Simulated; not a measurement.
RuCN₃: rattling a relaxed structure

It was reached by relaxing an invented guess, and it needn't be the stable form of this composition.

Theory: DFT PBE, scalar-relativistic, plane waves, PAW. Settings: cutoff 420 eV, Γ-centred mesh 12×12×12 on the computed 5-atom cell, Gaussian smearing of 0.10 eV; no spin polarisation.

The cell below (5 atoms, space group R3m (No. 160)) is relaxed within its symmetry.

```
Ru C N
1.0
     2.60576    1.50444    2.68844
    -2.60576    1.50444    2.68844
     0.00000   -3.00888    2.68844
Ru C N
1 1 3
Direct
  0.48079 0.48079 0.48079
  0.23006 0.23006 0.23006
  0.97006 0.41268 0.41268
  0.41268 0.97006 0.41268
  0.41268 0.41268 0.97006
```

For the test a repeat of it with 10 atoms (edges 4.03, 4.03, 8.07 Å) was strained at random (σ = 1.5 % a component), the atoms were moved at random (σ = 0.15 Å), and all was relaxed again on a coarse 6×6×4 mesh (in the run’s order of axes) with 0.20 eV smearing, with no symmetry imposed.

Problem. What happens?

Solution. It returns, within 1 meV/atom of the unmoved cell on that mesh and with the same symmetry when read at 0.1 Å (P1 at 0.01 Å, so small strains and shifts remain). No instability shows in this cell; modes of other wave vectors, which need another repeat, aren't tested.

Wall-clock times, where recorded: PBE single point (10 atoms), 17 s; PBE cell relaxation (2 runs, 5 to 10 atoms), 3.2 to 4.5 min each. They ran on one thread of Intel Xeon Platinum 8488C (Sapphire Rapids). This isn't a like-for-like benchmark. The hosts were shared, so the times are rough. The program was a development build.
